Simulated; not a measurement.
BrGe:
```
CELL_PARAMETERS angstrom
      4.10975     0.00000     0.00000
     -2.05487     3.55915     0.00000
      0.00000     0.00000    37.00000
ATOMIC_POSITIONS crystal
  Ge 0.33333 0.66667 0.49056
  Ge 0.66667 0.33333 0.50944
  Br 0.33333 0.66667 0.42799
  Br 0.66667 0.33333 0.57201
```
Free-standing layer in the xy plane with vacuum along z and no interaction between images.

Relaxed with r²SCAN+D4. Special points in fractions of this cell's reciprocal vectors: Γ (0.000, 0.000, 0.000); M (0.500, 0.000, 0.000); K (0.333, 0.333, 0.000).

Task: List the band energies nearest the valence-band maximum at these points for r²SCAN+D4 with spin–orbit coupling in a plane-wave PAW code.

Result: In eV from the valence-band maximum; about four levels below and three above (degenerate sets whole), none deeper than 8.9 eV; points with the same levels are listed once.

| k | below | above |
|---|---|---|
| Γ | -0.25 -0.25 0.00 0.00 | 0.27 0.27 2.01 2.01 |
| M | -2.03 -2.03 -0.98 -0.98 | 1.37 1.37 3.21 3.21 |
| K | -2.30 -2.30 -1.86 -1.86 | 3.55 3.55 3.60 3.60 |

Space group P-3m1 (capped honeycomb (chair)-type). The layer was typed in or built on a layer type; whether it exists free-standing was not checked. The r²SCAN+D4 relaxation kept the symmetry of its start; its stability against distortions is not shown here.

Potentials: the later of the program's two PAW sets.
